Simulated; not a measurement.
AlAs:
```cif
data_Al2As2
_chemical_formula_sum 'Al2 As2'
_space_group_name_H-M_alt 'P63mc'
_space_group_IT_number 186
_space_group_name_Hall 'P 6c -2c'
_cell_length_a 3.97090
_cell_length_b 3.97090
_cell_length_c 6.52933
_cell_angle_alpha 90.000
_cell_angle_beta 90.000
_cell_angle_gamma 120.000
loop_
_atom_site_label
_atom_site_type_symbol
_atom_site_symmetry_multiplicity
_atom_site_Wyckoff_symbol
_atom_site_fract_x
_atom_site_fract_y
_atom_site_fract_z
_atom_site_occupancy
Al1 Al 2 b 0.33333 0.66667 0.00080 1
As1 As 2 b 0.33333 0.66667 0.37520 1
```

Relaxed at zero pressure with LDA (plane waves, PAW).

Q: The volume is raised by 9 % and shape and atoms relax at that volume. What pressure results, and how do the axes share the change?

A: -5.4 GPa; a 2.9 %, b 2.9 %, c 2.8 %; the energy rises by 37 meV/atom.

Q: The gap sampled on the k-mesh is 1.63 eV before. And after?

A: 1.33 eV.

Q: Give the new structure.

A: 
Space group P6₃mc (No. 186); a = b = 4.088 Å, c = 6.715 Å, α = β = 90.00°, γ = 120.00°

```json
[
 {"atom": "Al", "site": "2b", "symmetry": "3m.", "x": "0.3333", "y": "0.6667", "z": "0.0006"},
 {"atom": "As", "site": "2b", "symmetry": "3m.", "x": "0.3333", "y": "0.6667", "z": "0.3754"}
]
```

The phase is kept; no other phase was compared at this pressure.

Space group P6_3mc (wurtzite). The workflow started from a Materials Project entry (that database holds measured and hypothetical structures alike); the Crystallography Open Database copy checked does not list it. It is not the phase usual at ambient conditions (space group No. 216). The cell was relaxed with LDA under the symmetry of its start; of distortions, only those at the zone centre were tested. Scalar-relativistic: spin–orbit coupling is off unless named, which matters more the heavier the elements.

Potentials: the later of the program's two PAW sets.
